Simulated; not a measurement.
GeI:
```yaml
crystal:
  lattice:
    - [4.30350, 0.00000, 0.00000]
    - [-2.15175, 3.72694, 0.00000]
    - [0.00000, 0.00000, 38.00000]
  atoms:
    - { symbol: Ge, position: [0.33333, 0.66667, 0.49097] }
    - { symbol: Ge, position: [0.66667, 0.33333, 0.50903] }
    - { symbol: I, position: [0.33333, 0.66667, 0.42356] }
    - { symbol: I, position: [0.66667, 0.33333, 0.57644] }
```
Free-standing layer in the xy plane with vacuum along z and no interaction between images.

Relaxed with PBE. Special points in fractions of this cell's reciprocal vectors: Γ (0.000, 0.000, 0.000); M (0.500, 0.000, 0.000); K (0.333, 0.333, 0.000).

Task: List the band energies nearest the Fermi level at these points for PBE in a plane-wave PAW code.

Result: In eV from the Fermi level; about four levels below and three above (degenerate sets whole), none deeper than 8.9 eV; points with the same levels are listed once.

```json
[
 {"k": "Γ", "below": "-0.89 -0.89 -0.02 -0.02", "above": "1.62 3.09 3.09"},
 {"k": "M", "below": "-2.38 -2.30 -1.29 -0.63", "above": "0.64 2.54 2.76"},
 {"k": "K", "below": "-2.25 -1.95 -1.95 -1.58", "above": "2.56 2.56 4.40"}
]
```

Space group P-3m1 (capped honeycomb (chair)-type). The layer was typed in or built on a layer type; whether it exists free-standing was not checked. Symmetry was held in the PBE relaxation; whether a distortion lowers the energy is not shown. Spin–orbit coupling is left out wherever it is not named.

Potentials: the later of the program's two PAW sets.
